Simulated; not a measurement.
Mg2TeS as one 4-atom ordering (P-4m2) on the zincblende lattice, relaxed with r2SCAN, was run under altered settings. All numbers are computed, without spin polarisation but where a row says otherwise.

```xyz
4
Lattice="4.2997 0.0000 0.0000 0.0000 4.2997 0.0000 0.0000 0.0000 6.0079" Properties=species:S:1:pos:R:3 pbc="T T T"
S     0.0000    0.0000    0.0000
Mg    0.0000    2.1498    4.7195
Te    2.1498    2.1498    3.0040
Mg    2.1498    0.0000    1.2884
```

The base run's other keys:
```yaml
kpoints:
  mp_grid: { grid: [4, 4, 2] }
hamiltonian:
  xc: hse06
scf:
  occupations: { method: fixed }
  n_extra_bands: 5
```

It takes 13 iterations with 2165 plane waves at 420 eV and 12 k points, and leaves a mean stress of 0.00 GPa. The gap over this mesh is 2.506 eV. It ran on 4 threads of Arm Neoverse N1 (shared host).

Outcomes, with energy and stress as changes against the base:
```
                                  setting    outcome  ΔF (meV/atom)  Δ mean stress (GPa)  gap on the mesh (eV)  iterations  wall time
PBE hybrid, exx coeff 0.35, omega 0.3 1/Å  converged              –                 -0.2                 2.577          17       35 s
 PBE hybrid, exx coeff 0.3, omega 0.5 1/Å  converged              –                 +0.2                 2.143          13       31 s
                    scf.mixing.beta: 0.05  converged            0.0                  0.0                 2.506          16       30 s
```
A dash marks a value that wasn't obtained or can't be compared. Stress is positive in compression. The base took 30 s. The base's mesh is coarse for a hybrid, so its own values aren't converged.

- PBE hybrid, exx coeff 0.35, omega 0.3 1/Å. That is 35 % exact exchange, screened with ω = 0.3 1/Å, against HSE06's 25 % screened at 0.208 1/Å. The mean stress moves by -0.2 GPa and the gap on the mesh by +0.072 eV (to 2.577). Totals of different functionals aren't comparable.
- PBE hybrid, exx coeff 0.3, omega 0.5 1/Å. That is 30 % exact exchange, screened with ω = 0.5 1/Å, against HSE06's 25 % screened at 0.208 1/Å. The mean stress moves by +0.2 GPa and the gap on the mesh by -0.363 eV (to 2.143). Totals of different functionals aren't comparable.

Within 1 meV an atom, 0.1 GPa and 0.005 eV of the base stay: scf.mixing.beta: 0.05.

No spin-orbit coupling is included; it can move band edges with weight on the heavy atoms by tenths of an eV.

The program warns that its thresholds are loose for a hybrid's stress.

The meshes of the hybrids are coarse, so their gaps aren't converged to the digits shown.
